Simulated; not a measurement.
InTe:
```
CELL_PARAMETERS angstrom
      0.00000     3.04832     3.04832
      3.04832     0.00000     3.04832
      3.04832     3.04832     0.00000
ATOMIC_POSITIONS crystal
  In 0.00000 0.00000 0.00000
  Te 0.50000 0.50000 0.50000
```

Relaxed with LDA.

Problem. Decompose the optical modes at the zone centre into irreducible representations, and say which are infrared and Raman allowed.

Solution. Point group m-3m: Γ_opt = T1u. Infrared: T1u. Raman: none.

Problem. Assign frequencies (DFPT, the unnamed program at the LDA level (PAW)).

Solution. T1u 93 cm⁻¹.

Space group Fm-3m (rock salt). The first step of the workflow began from a Materials Project structure, measured or hypothetical; the Crystallography Open Database files this formula in space group No. 225, but the cells were not matched. Its standing as an ambient phase is unchecked. The LDA relaxation kept the symmetry of its start; whether a distortion lowers the energy is not shown. With an odd number of electrons in the cell and no spin polarisation, the count alone makes it a metal. As this level gives no gap, phonon frequencies hold no LO–TO term and depend on the k-mesh and smearing (Fermi–Dirac, 0.1 eV here). Spin–orbit coupling is left out wherever it is not named.

Potentials: the later of the program's two PAW sets.
